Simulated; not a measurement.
Values for one crystal, relaxed and computed with PBEsol in a plane-wave PAW code; other levels are named.

* **Volume per atom**: 11.15 Å³
* **Band gap**: 2.29 eV (direct)
* **Valence-band maximum**: at Γ
* **Electron effective mass**: 0.20 mₑ (isotropic)
* **Hill bulk and shear moduli**: 192 and 110 GPa
* **Mechanical stability**: stable (all eigenvalues of C positive)
* **Gap with spin–orbit coupling**: 2.28 eV

### Question
Which of these materials gives this?
A. AlN, rock salt
B. AlGa3N4, P3m1 (Pearson symbol hP8)
C. Al3GaN4, P3m1 (Pearson symbol hP8)
D. AlN, zinc blende

### Answer
B, AlGa3N4, P3m1 (Pearson symbol hP8)

The start of the workflow was typed in or built on a structure type; neither database checked (COD, Materials Project) lists it. Its standing as an ambient phase is unchecked. The cell was relaxed with PBEsol under the symmetry of its start; its stability against distortions is not shown here. Scalar-relativistic: spin–orbit coupling is off unless named, which matters more the heavier the elements.

Potentials: the earlier of the program's two PAW sets. The files were generated under PBE; for other functionals the program regenerates the frozen cores, and for LDA and PBEsol the local potential too.
